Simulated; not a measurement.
TiSiO:
Space group P4/nmm, origin choice 1 (No. 129); a = 3.1861 Å, b = 3.1861 Å, c = 6.7862 Å, α = 90.00°, β = 90.00°, γ = 90.00°

```csv
atom,site,symmetry,x,y,z
Ti,2c,4mm,0.5000,0.0000,0.3155
Si,2a,-4m2,0.0000,0.0000,0.0000
O,2c,4mm,0.0000,0.5000,0.3899
```

Relaxed with PBEsol.

**Question.** Which orbitals make up the states near the Fermi level in plane-wave PAW PBEsol?

**Answer.** Within 0.5 eV of the Fermi level: Ti 3d 83 %, Si 3p 7 %, O 2p 6 %. Projections are on Löwdin-orthogonalised atomic valence shells; empty p or d shells of many metals are not among them.

**Question.** Tabulate the density of states.

**Answer.** States/eV per cell of 6 atoms, in 0.25 eV bins, energy from the Fermi level.

```csv
E (eV),total,Ti 3d,O 2p,Si 3p
-7.85,0.61,0.06,0.07,0.30
-7.60,0.68,0.07,0.13,0.32
-7.35,1.32,0.17,0.57,0.33
-7.10,5.21,0.72,3.17,0.70
-6.85,5.24,0.76,3.23,0.69
-6.60,2.24,0.32,1.28,0.30
-6.35,1.84,0.25,1.03,0.27
-6.10,2.89,0.43,1.68,0.44
-5.85,2.97,0.40,1.65,0.55
-5.60,4.86,0.75,3.12,0.58
-5.35,6.87,1.24,4.70,0.52
-5.10,5.39,0.97,3.48,0.64
-4.85,5.96,0.98,3.92,0.77
-4.60,3.11,0.44,2.07,0.44
-4.35,2.67,0.31,1.80,0.39
-4.10,2.33,0.24,1.51,0.37
-3.85,1.86,0.23,0.97,0.45
-3.60,1.45,0.21,0.57,0.49
-3.35,1.29,0.23,0.34,0.54
-3.10,1.55,0.31,0.36,0.69
-2.85,1.83,0.39,0.42,0.84
-2.60,2.55,0.60,0.53,1.21
-2.35,3.48,0.86,0.79,1.64
-2.10,3.04,1.11,0.42,1.34
-1.85,2.75,1.29,0.26,1.06
-1.60,2.59,1.46,0.18,0.82
-1.35,2.02,1.15,0.16,0.60
-1.10,1.54,0.91,0.12,0.42
-0.85,0.95,0.58,0.05,0.24
-0.60,1.01,0.67,0.06,0.22
-0.35,1.26,0.92,0.07,0.20
-0.10,1.26,0.97,0.07,0.15
0.15,2.99,2.51,0.17,0.17
0.40,4.70,4.08,0.25,0.15
0.65,4.75,3.88,0.23,0.19
0.90,5.66,4.68,0.22,0.26
1.15,7.12,5.83,0.32,0.35
1.40,7.78,6.23,0.41,0.46
1.65,9.86,7.73,0.61,0.73
1.90,6.50,4.62,0.63,0.71
2.15,5.36,3.77,0.75,0.44
2.40,4.46,3.08,0.82,0.25
2.65,4.51,3.03,0.84,0.30
2.90,3.24,1.94,0.47,0.45
3.15,2.67,1.34,0.29,0.56
3.40,2.32,0.93,0.19,0.58
3.65,2.30,0.73,0.14,0.59
3.90,2.16,0.56,0.12,0.55
4.15,1.83,0.40,0.09,0.46
4.40,1.65,0.29,0.07,0.41
```

The start of the workflow was typed in or built on a structure type; neither database checked (COD, Materials Project) lists it. Its standing as an ambient phase is unchecked. The PBEsol relaxation kept the symmetry of its start; its stability against distortions is not shown here. The workflow began spin-polarised and lost its moments. The compound may be a true metal, but semilocal functionals without U, or a wrong spin order, can also close a gap.

Potentials: the earlier of the program's two PAW sets. The files were generated under PBE; for other functionals the program regenerates the frozen cores, and for LDA and PBEsol the local potential too.
